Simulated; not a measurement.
WSe2:
```
CELL_PARAMETERS angstrom
      3.30558     0.00000     0.00000
      0.00000     5.94988     0.00000
      0.00000     0.00000    34.00000
ATOMIC_POSITIONS crystal
  W  0.25000 0.81050 0.50251
  W  0.75000 0.18950 0.49749
  Se 0.75000 0.91623 0.55564
  Se 0.25000 0.42321 0.54125
  Se 0.25000 0.08377 0.44436
  Se 0.75000 0.57679 0.45875
```
The layer is periodic in x and y and isolated along z.

Relaxed with PBE.

Q: All from PBE in a plane-wave PAW code, unless another level is named. Give the electronic character.

A: metallic.

Q: Give the gap with spin–orbit coupling.

A: about 0.03 eV on the mesh (14×8×1) and path. This is an upper bound: a gap this small is within the sampling error, and a finer mesh could shrink or close it.

Q: Give the work function.

A: 4.96 eV.

Space group P2_1/m (1T′-type). The layer was typed in or built on a layer type; whether it exists free-standing was not checked. The cell was relaxed with PBE under the symmetry of its start; its stability against distortions is not shown here. The run is not spin-polarised. Scalar-relativistic: spin–orbit coupling is off unless named, which matters more the heavier the elements.

Potentials: the later of the program's two PAW sets.
